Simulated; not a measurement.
TaW (rock salt, space group No. 225) at seven volumes, the unnamed program at the PBEsol level (PAW), scaled uniformly. One row is withheld.

| V (Å³/atom) | P (GPa) |
|---|---|
| 17.061 | 22.03 |
| 17.623 | 13.54 |
| 18.186 | 6.25 |
| 18.748 | 0.00 |
| 19.311 | ? |
| 19.873 | -10.01 |
| 20.436 | -13.99 |

### Question
Fit the shown pressures and predict the withheld one.

### Answer
Third-order Birch–Murnaghan: P = (3/2)B₀(x^(7/2) − x^(5/2))[1 + (3/4)(B′ − 4)(x − 1)] with x = (V₀/V)^(2/3). Least squares on the six rows gives V₀ = 18.748 Å³/atom, B₀ = 193.1 GPa, B′ = 4.04. At V = 19.311, x = 0.9805 and P = -5.38 GPa. The run itself gave -5.38 GPa.

Space group Fm-3m (rock salt). The start of the workflow was typed in or built on a structure type; neither database checked (COD, Materials Project) lists it. Whether it is the stable phase at ambient conditions was not checked. Symmetry was held in the PBEsol relaxation. At this level the phase is mechanically unstable. The run is not spin-polarised. Its formation energy is positive at this level, so the cell may be metastable or incomplete. Scalar-relativistic: spin–orbit coupling is off unless named, which matters more the heavier the elements.

Potentials: the earlier of the program's two PAW sets. The files were generated under PBE; for other functionals the program regenerates the frozen cores, and for LDA and PBEsol the local potential too.
